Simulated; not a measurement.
Li3N in space group P6/mmm (No. 191; Li on 1b, Li on 2c, N on 1a) under volume change, the unnamed program at the r²SCAN level (PAW), shape and atoms relaxed at each volume.

```tsv
V (Å³/atom)	E − E(relaxed) (meV/atom)	P (GPa)	gap on the k-mesh (eV)
9.898	18.0	6.34	1.77
10.225	7.6	3.91	1.67
10.551	___	___	___
10.877	0.0	0.00	1.49
11.204	1.6	-1.57	1.41
11.530	___	___	___
11.856	13.5	-4.12	1.25
```

Fill in the missing entries.


- 10.551, E − E(relaxed) (meV/atom): 1.8
- 10.551, P (GPa): 1.82
- 10.551, gap on the k-mesh (eV): 1.58
- 11.530, E − E(relaxed) (meV/atom): 6.3
- 11.530, P (GPa): -2.94
- 11.530, gap on the k-mesh (eV): 1.33

What does a third-order Birch–Murnaghan fit give for V₀, B₀ and B′?

V₀ = 10.88 Å³/atom, B₀ = 56.2 GPa, B′ = 3.8.

How does the gap respond to pressure near equilibrium?

dE_g/d ln V ≈ -2.9 eV, so dE_g/dP = −(dE_g/d ln V)/B₀ ≈ 51 meV/GPa (for the gap sampled on this mesh).

The cell was relaxed with r²SCAN under the symmetry of its start; phonons on a q-mesh show weakly imaginary modes.

Potentials: the later of the program's two PAW sets.
